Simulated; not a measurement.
A starting guess for CaO:

```xyz
2
Lattice="2.5034 1.4453 2.8317 -2.5034 1.4453 2.8317 0.0000 -2.8907 2.8317" Properties=species:S:1:pos:R:3 pbc="T T T"
Ca     0.0000     0.0000     0.0000
O      0.0000     0.0000     4.2475
```

Q: What pressure does r²SCAN (plane waves, PAW) find here?

A: -16.5 GPa.

Q: Cell and atoms are relaxed under the start's symmetry. What changes?

A: The volume shrinks by 55.2 % and the energy changes by -2213 meV/atom; space group Fm-3m (from R-3m). Structure at the end of this first relaxation, on a coarse k-mesh:
```xyz
2
Lattice="1.6954 0.9789 2.7681 -1.6954 0.9789 2.7681 0.0000 -1.9577 2.7681" Properties=species:S:1:pos:R:3 pbc="T T T"
Ca     0.0000     0.0000     0.0000
O      0.0000     0.0000     4.1522
```

The cell was relaxed with r²SCAN under the symmetry of its start.

Potentials: the later of the program's two PAW sets.
